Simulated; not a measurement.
Unnamed-code input:

Unnamed-code input:
```yaml
crystal:
  lattice:
    - [2.816954706, 0.0, 0.0]
    - [-1.408477353, 2.4395543367, 0.0]
    - [0.0, 0.0, 4.6630651806]
  atoms:
    - { symbol: Ag, position: [0.3333333333, 0.6666666667, 0.25] }
    - { symbol: Ag, position: [0.6666666667, 0.3333333333, 0.75] }
kpoints:
  mp_grid: { grid: [17, 17, 9] }
basis: { xc_grid: 2 }
hamiltonian:
  xc: lda
  pseudopotentials: { paw: { folder: ./paw }, kind: paw }
scf:
  occupations: { method: gaussian, width: 0.1 }
relax:
  f_tol: 0.002
  max_steps: 60
  cell: { stress_tol: 0.015 }
output: { eigenvalues: true }
```

Output (shortened):

```
Relaxation: its limit of steps is 60 (relax.max_steps)
Pseudopotentials: kind: paw
Pseudopotential: Ag, paw, valence charge 19
Functional definition: SPW92
Crystal: 2 atoms, lattice volume = 32.045 Å³
Basis set: ecut = 420 eV, 627 PW (Γ), exchange–correlation on 40×40×64 points (8 copies of the dense FFT grid, shifted against one another)
Bands: 23, of which v1, the nominal top of the filled ones, is band 19 counted from 1 (18 counted from 0)
Symmetry: 24 space group operations
Space group: P63/mmc (ITA 194), of the structure as read, at distance tolerance 3.2e-5 Å
k-points: 165 of 2601
PAW frozen core: Ag, regenerated for the run's functional, and the local potential with it
Initial density: superposition of atomic densities (chi_scale 0.1, normalization cell)
Initial wavefunctions: pseudopotential atomic-orbital guess
Eigensolver: davidson
Functional: x = slater, c = lda
all-band conjugate gradients solve this SCF's bands
SCF 1 converged in 7 iterations: F = -14916.387448 eV  dr2 = 9.70e-8
relax step   1: F+E_penalty+E_count = -14916.38744836 eV  Δ(F+E_penalty+E_count) = +0.000e0 eV  max|allowed force component| = 3.701e-17 eV/Å  Δτ_max = 0.0000 Å  P = +0.092 GPa  Ω = 32.045 Å³  (7 SCF iters, dr2 threshold 1.00e-7 eV, accepted)
density extrapolation: transplant  |δρ|_rms = 3.777e-2 e/Å³  SAD shift = 5.631e-3 e/Å³
Crystal: 2 atoms, lattice volume = 32.089 Å³
Initial density: handed on by an earlier stage of this run
Initial wavefunctions: those handed on with the density
SCF 2 converged in 4 iterations: F = -14916.387522 eV  dr2 = 1.44e-8
relax step   2: F+E_penalty+E_count = -14916.38752170 eV  Δ(F+E_penalty+E_count) = -7.334e-5 eV  max|allowed force component| = 3.065e-17 eV/Å  Δτ_max = 0.0000 Å  P = -0.085 GPa  Ω = 32.089 Å³  energy of the carried Pulay correction = -1.527e-5 eV  (4 SCF …
density extrapolation: transplant  |δρ|_rms = 3.770e-2 e/Å³  SAD shift = 1.456e-3 e/Å³
Crystal: 2 atoms, lattice volume = 32.064 Å³
SCF 3 converged in 4 iterations: F = -14916.387536 eV  dr2 = 1.10e-9
relax step   3: F+E_penalty+E_count = -14916.38753560 eV  Δ(F+E_penalty+E_count) = -1.390e-5 eV  max|allowed force component| = 3.469e-17 eV/Å  Δτ_max = 0.0000 Å  P = +0.022 GPa  Ω = 32.064 Å³  energy of the carried Pulay correction = -6.158e-6 eV  (4 SCF …
density extrapolation: transplant  |δρ|_rms = 3.774e-2 e/Å³  SAD shift = 3.434e-4 e/Å³
Crystal: 2 atoms, lattice volume = 32.069 Å³
SCF 4 converged in 3 iterations: F = -14916.387534 eV  dr2 = 1.37e-9
relax step   4: F+E_penalty+E_count = -14916.38753417 eV  Δ(F+E_penalty+E_count) = +1.431e-6 eV  max|allowed force component| = 2.949e-17 eV/Å  Δτ_max = 0.0000 Å  P = +0.000 GPa  Ω = 32.069 Å³  energy of the carried Pulay correction = -8.056e-6 eV  (3 SCF …
Crystal: 2 atoms, lattice volume = 32.069 Å³
Initial wavefunctions: pseudopotential atomic-orbital guess (no wavefunctions were taken with the density)
SCF 5 converged in 4 iterations: F = -14916.387544 eV  dr2 = 1.05e-12
relax step   5: F+E_penalty+E_count = -14916.38754369 eV  Δ(F+E_penalty+E_count) = -9.529e-6 eV  max|allowed force component| = 1.850e-17 eV/Å  Δτ_max = 0.0000 Å  P =  0.000 GPa  Ω = 32.069 Å³  stress off target by 9.45e-4 GPa  SCF on the basis re-selected at …
SCF converged after 4 iterations
Stability not checked: this state was not tested for a lower state beside it, because too few of the mixer's solves of this state at the end of the SCF gave a …
Free energy (F): -14916.387544 eV
Harris-Foulkes:  -14916.387544 eV  (|F-HF|=0.00e0)
Internal energy: -14916.384784 eV  (E = F + TS)
E sigma→0 (E₀):  -14916.386164 eV
Entropy (-TS):   -0.002760 eV (-1.380 meV/atom)
Fermi energy:    18.307179 eV
--- Per-component energies (eV) ---
  E_band       = -437.525803
  E_kinetic    = 936.659927
  E_local      = -3983.735631  (includes V_loc(G=0)·N_el)
  E_nonlocal   = 77.360261
  E_hartree    = 1969.423832
  E_xc         = -317.262101
  E_vxc        = -403.612913  (∫ρ·V_xc dr)
  E_paw        = -7646.659600  (= ΣΔE_a)
  E_vpaw       = -1003.045727  (= ΣTr[D̂ρ^β])
  E_aug_tail   = 0.000672  (compensation charges beyond the density's cutoff)
  E_ewald      = -5953.621758
  E_core_change = 1.449616  (= ΣΔE_core)
  E_smearing   = -0.002760  (= −TS)
  E_closure    = 0.000000  (closes the sum)
  Σ components = -14916.387544   (vs F -14916.387544, Δ=0.00e0)
--- Forces (eV/Å), atoms counted from 1 ---
  atom   1  Ag     0.00000000     0.00000000     0.00000000
  atom   2  Ag     0.00000000     0.00000000     0.00000000
  max |Σ_I F_I| component: 6.94e-18 eV/Å
--- Stress (GPa, compression-positive) ---
       -0.000082       0.000000       0.000000
        0.000000      -0.000082       0.000000
        0.000000       0.000000      -0.000945
  P = ⅓ Tr σ = -0.0004 GPa (-0.004 kbar)
  The stress holds the Pulay correction. Without it, at fixed plane waves, as pw.x and ABINIT print it: P = -0.0589 GPa
  The stress includes an estimate of the error left by incomplete SCF convergence (largest component -0.0001 GPa).
--- Band table (eV; the first three rows and the last of 165) ---
  k-point 0: bands = ["-73.6616", "-73.6401", "-37.2783", "-37.1099", "-37.1099", "-37.0813", "-37.0813", "-37.0780", "9.9364", "11.4459", "13.1910", "13.3659", "13.3659", "13.6213", "13.6213", "14.1100", "14.1100", "15.1918", "15.1918", "17.5184", "21.9202", …
  k-point 1: bands = ["-73.6610", "-73.6407", "-37.2723", "-37.1090", "-37.1090", "-37.0841", "-37.0822", "-37.0822", "10.0355", "11.4648", "13.1709", "13.3423", "13.3423", "13.5952", "13.5952", "14.1755", "14.1755", "15.1801", "15.1801", "16.9322", …
  k-point 2: bands = ["-73.6591", "-73.6426", "-37.2551", "-37.1065", "-37.1065", "-37.1016", "-37.0847", "-37.0847", "10.3216", "11.5110", "13.1250", "13.3005", "13.3005", "13.5264", "13.5264", "14.3378", "14.3378", "15.1390", "15.1390", "15.7847", …
  k-point 164: bands = ["-73.6321", "-73.6318", "-37.2517", "-37.2500", "-37.2162", "-37.2072", "-37.1241", "-37.1222", "12.3167", "12.3709", "12.7516", "12.8618", "13.3901", "13.4517", "14.0651", "14.1707", "15.2197", "15.2621", "22.1534", "22.2306", …
  band table: 23 of 23 bands, residual norms ≤ 1.0e-3 eV
--- Relaxed structure (4 steps of the walk, 4 accepted, 1 SCFs on fresh bases) ---
  F+E_penalty+E_count = -14916.38754369 eV   max|allowed force component| = 1.850e-17 eV/Å   (the final SCF, on the basis selected at the relaxed cell)
to start a new deck from the relaxed geometry:
  cell:  # Å, volume = 32.0693 Å³
    - [2.814871661701461, 0.0, 0.0]
    - [-1.4074358308507304, 2.4377503674263816, 0.0]
    - [0.0, 0.0, 4.673489766960508]
  atoms:
    - { symbol: Ag, position: [0.3333333333333333, 0.6666666666666666, 0.25] }
    - { symbol: Ag, position: [0.6666666666666666, 0.3333333333333333, 0.7500000000000001] }
```

Cost: around 14 core-seconds (rough) on shared cores.

Space group P6_3/mmc (hcp (Mg type)). The workflow started from a Materials Project entry (that database holds measured and hypothetical structures alike); the Crystallography Open Database files this formula in space group No. 194, but the cells were not matched. It is not the phase usual at ambient conditions (space group No. 225). The cell was relaxed with LDA under the symmetry of its start; whether a distortion lowers the energy is not shown. The run is not spin-polarised. Scalar-relativistic: spin–orbit coupling is off unless named, which matters more the heavier the elements.

Potentials: the earlier of the program's two PAW sets. The files were generated under PBE; for other functionals the program regenerates the frozen cores, and for LDA and PBEsol the local potential too.

The unnamed code is a plane-wave DFT program.
